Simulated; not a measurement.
Values for one crystal, relaxed and computed with an electronic-structure code at the PBE level (PAW); other levels are named.

```yaml
volume_per_atom: 34.34 Å³
electronic_character: metallic (no gap)
Pressure derivative B′: 4.8
Density of states at the Fermi level: 0.82 states/eV per atom (mean over ±0.08 eV)
Formation energy from the elements (no fitted shifts): -0.071 eV/atom
Bulk modulus (Birch–Murnaghan fit): 47.0 GPa
Gap with spin–orbit coupling: none (metallic)
```

### Question
Which of these materials gives this?
(A) Te2Pt, P-3m1 (Te on 2d, Pt on 1a)
(B) ZrN, rock salt
(C) Hf6O, P-31m (Hf on 6k, O on 1a)
(D) BiTe, rock salt

### Answer
D, BiTe, rock salt

Space group Fm-3m (rock salt). The first step of the workflow began from a Materials Project structure, measured or hypothetical; the Crystallography Open Database files this formula in space group No. 225, but the cells were not matched. Whether it is the stable phase at ambient conditions was not checked. Symmetry was held in the PBE relaxation; its stability against distortions is not shown here. With an odd number of electrons in the cell and no spin polarisation, the count alone makes it a metal. The references are the lowest solids computed at this level, not always the standard phases. Spin–orbit coupling is left out wherever it is not named.

Potentials: the earlier of the program's two PAW sets.
